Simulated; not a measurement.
YSF in space group P4/nmm (No. 129; Y on 2c, S on 2c, F on 2a) under volume change, DFT-r²SCAN with PAW potentials, shape and atoms relaxed at each volume.

```tsv
V (Å³/atom)	E − E(relaxed) (meV/atom)	P (GPa)	gap on the k-mesh (eV)
14.758	55.0	13.13	1.48
15.245	23.1	8.04	1.59
15.731	___	___	___
16.218	0.0	0.00	1.77
16.704	4.9	-3.16	1.84
17.191	___	___	___
17.677	40.0	-8.12	1.96
```

Question: Fill in the missing entries.

Answer: 
- 15.731, E − E(relaxed) (meV/atom): 5.5
- 15.731, P (GPa): 3.70
- 15.731, gap on the k-mesh (eV): 1.69
- 17.191, E − E(relaxed) (meV/atom): 18.7
- 17.191, P (GPa): -5.85
- 17.191, gap on the k-mesh (eV): 1.91

Question: What does a third-order Birch–Murnaghan fit give for V₀, B₀ and B′?

Answer: V₀ = 16.22 Å³/atom, B₀ = 114 GPa, B′ = 4.3.

Question: How does the gap respond to pressure near equilibrium?

Answer: dE_g/d ln V ≈ 2.6 eV, so dE_g/dP = −(dE_g/d ln V)/B₀ ≈ -23 meV/GPa (for the gap sampled on this mesh).

The workflow started from a Materials Project entry (that database holds measured and hypothetical structures alike); the Crystallography Open Database copy checked does not list it. COD files the formula under space group No. 194. Its standing as an ambient phase is unchecked. The r²SCAN relaxation kept the symmetry of its start; its stability against distortions is not shown here. No spin polarisation was allowed. Spin–orbit coupling is left out wherever it is not named.

Potentials: the later of the program's two PAW sets.
